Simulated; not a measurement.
Data:

MgGeN2:
Space group Pna2₁ (No. 33); a = 5.452 Å, b = 6.557 Å, c = 5.129 Å, α = β = γ = 90.00°

```json
[
 {"atom": "Mg", "site": "4a", "symmetry": "1", "x": "0.0842", "y": "0.6233", "z": "0.0000"},
 {"atom": "Ge", "site": "4a", "symmetry": "1", "x": "0.0741", "y": "0.1259", "z": "0.0073"},
 {"atom": "N", "site": "4a", "symmetry": "1", "x": "0.0998", "y": "0.6435", "z": "0.4051"},
 {"atom": "N", "site": "4a", "symmetry": "1", "x": "0.0604", "y": "0.1070", "z": "0.3676"}
]
```

This is the LDA-relaxed structure.

Problem. All from LDA in a plane-wave PAW code, unless another level is named. Give the electron effective mass.

Solution. 0.25, 0.25, 0.27 mₑ (principal values).

Problem. And the formation energy from the elements (no fitted shifts)?

Solution. -0.83 eV/atom.

Problem. Predict the band gap.

Solution. 3.00 eV (direct).

Problem. Next, the weight of the valence-edge state by species (Voronoi cells)?

Solution. N 89 %, Ge 6 %, Mg 5 %.

Problem. What about the valence-band maximum?

Solution. at Γ.

Problem. What about the weight of the conduction-edge state by species (Voronoi cells)?

Solution. N 55 %, Ge 23 %, Mg 22 %.

Space group Pna2_1. Symmetry was held in the LDA relaxation; of distortions, only those at the zone centre were tested. The references are the lowest solids computed at this level, not always the standard phases (solids in place of the gases). Spin–orbit coupling is left out wherever it is not named.

Potentials: the later of the program's two PAW sets.
